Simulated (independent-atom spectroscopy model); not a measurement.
## Ion backscattering of BaTb₂O₄

Material: BaTb₂O₄, density 7.778 g/cm³ (from a DFT-relaxed cell). Calculated for a thin film: kinematic factor at the mean atomic weight, Rutherford cross section in the laboratory frame with L'Ecuyer screening, area = atoms × cross section. Energy loss, isotope splitting and nuclear resonances are left out, resolution is ideal, and atoms about as light as the ion give no peak.

Input settings:

```yaml
task: "rbs"
elements: ["Ba", "Tb", "O"]
counts: [1, 2, 4]
density: 7.778   # g/cm^3
ion: "He"
ion_energy: 2.0   # MeV
scattering_angle: 170   # deg
```

Conditions: 2 MeV ⁴He ions, scattering angle 170°.

```
energy (keV)  assignment  relative intensity  kinematic factor  cross section (b/sr)
         725           O                 2.7            0.3625                0.0741
        1781          Ba                37.2            0.8907                  4.08
        1810          Tb               100.0            0.9048                  5.48
```

Task: How do the shares of the listed intensity compare with the atomic fractions?

Result: Tb: 71.5 % of the intensity, 28.6 % of the atoms; Ba: 26.6 % of the intensity, 14.3 % of the atoms; O: 1.9 % of the intensity, 57.1 % of the atoms. The Rutherford cross section grows roughly as Z².
